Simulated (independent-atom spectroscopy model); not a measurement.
**X-ray reflectivity of GaP / Si**

Calculated: specular X-ray reflectivity by Parratt recursion with Névot-Croce roughness and Henke factors; no beam divergence or background; θ is the grazing angle of incidence, not 2θ. Photon energy 10000 eV; layers from the top.

```
layer  density (g/cm³)  thickness (nm)  roughness of its top (nm)
  GaP             3.96            4.64                       0.26
   Si             2.33       substrate                       0.36
```

(θ (°), log₁₀ R): (0.100, -0.01), (0.150, -0.02), (0.200, -0.61), (0.250, -1.09), (0.300, -1.40), (0.350, -1.67), (0.400, -1.91), (0.450, -2.15), (0.500, -2.38), (0.550, -2.63), (0.600, -2.89), (0.650, -3.15), (0.700, -3.42), (0.750, -3.66), (0.800, -3.81), (0.850, -3.88), (0.900, -3.88), (0.950, -3.87), (1.000, -3.87), (1.050, -3.90), (1.100, -3.94), (1.150, -4.01), (1.200, -4.10), (1.250, -4.21), (1.300, -4.35), (1.350, -4.50), (1.400, -4.67), (1.450, -4.84), (1.500, -4.99), (1.550, -5.09), (1.600, -5.12), (1.650, -5.11), (1.700, -5.09), (1.750, -5.07), (1.800, -5.08), (1.850, -5.10), (1.900, -5.14), (1.950, -5.21), (2.000, -5.29), (2.050, -5.40), (2.100, -5.52), (2.150, -5.65), (2.200, -5.78), (2.250, -5.89), (2.300, -5.98), (2.350, -6.02), (2.400, -6.03), (2.450, -6.02), (2.500, -6.02), (2.550, -6.02)

The reflectivity stays below one half from 0.2° on. Away from its ends the grid shows 1 minimum deeper than 0.02 in log₁₀ R, and log₁₀ R is -6.0 at 2.55°.
